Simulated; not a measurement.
Given:

AgI:
```yaml
crystal:
  lattice:
    - [0.00000, 2.99274, 2.99274]
    - [2.99274, 0.00000, 2.99274]
    - [2.99274, 2.99274, 0.00000]
  atoms:
    - { symbol: Ag, position: [0.00000, 0.00000, 0.00000] }
    - { symbol: I, position: [0.50000, 0.50000, 0.50000] }
```

This is the PBEsol-relaxed structure.

All from PBEsol in a plane-wave PAW code, unless another level is named. Estimate the Born charges (a third of the trace).

Ag +1.65, I -1.65 e.

And the electronic dielectric constant ε∞ (DFPT)?

8.28.

Space group Fm-3m (rock salt). This is a known high-pressure phase of the composition, computed here at zero pressure and temperature. Symmetry was held in the PBEsol relaxation; its stability against distortions is not shown here. No spin polarisation was allowed. Spin–orbit coupling is left out wherever it is not named.

Potentials: the earlier of the program's two PAW sets. The files were generated under PBE; for other functionals the program regenerates the frozen cores, and for LDA and PBEsol the local potential too.
